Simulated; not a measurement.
## What DFT gives for BF

```
CELL_PARAMETERS angstrom
0.00000 2.07674 2.07674
2.07674 0.00000 2.07674
2.07674 2.07674 0.00000
ATOMIC_POSITIONS crystal
F 0.00000 0.00000 0.00000
B 0.50000 0.50000 0.50000
```

Level: PBE, no spin polarisation; 420 eV; 11×11×11 Γ-centred mesh; cold occupations (width 0.0519 eV); the program, fixed geometry.

Q: What is the character of the valence top and the conduction bottom?

A: Within 0.7 eV of the edges, the states project mainly on B s (50 %), B p (23 %) and F p (23 %) below the gap and on B p (54 %), B s (26 %) and F p (14 %) above it.

Q: Is it stable against the elements?

A: 1.25 eV an atom against the elements' usual phases (free molecules for gases, crystals otherwise, with no correction for O₂ or N₂), so at this geometry it isn't bound against them. Relaxing would lower it.

Q: Metal or insulator? Give the gap.

A: The gap is 0.31 eV, direct at the points sampled.

Q: What do density and ELF say about some of the short contacts?

A: F–B at 2.08 Å: least valence density 0.35 e/Å³ and ELF 0.29 there. These are pseudo-fields; inside the PAW spheres they differ from the all-electron ones.

Q: Is the cell too large or too small?

A: The pressure is 33.9 GPa (compression positive), so with the atoms held at these fractions the cell would first expand.

Origin: a known structure type with other elements, at an estimated volume, so it need not be a known compound. Caveats: atoms or cell far from equilibrium; the mesh misses a band edge that the path finds.

Run time: the run behind this (2 atoms in its input) needed 7.7 s (wall time) on one thread (processor not recorded). The program was a development build.
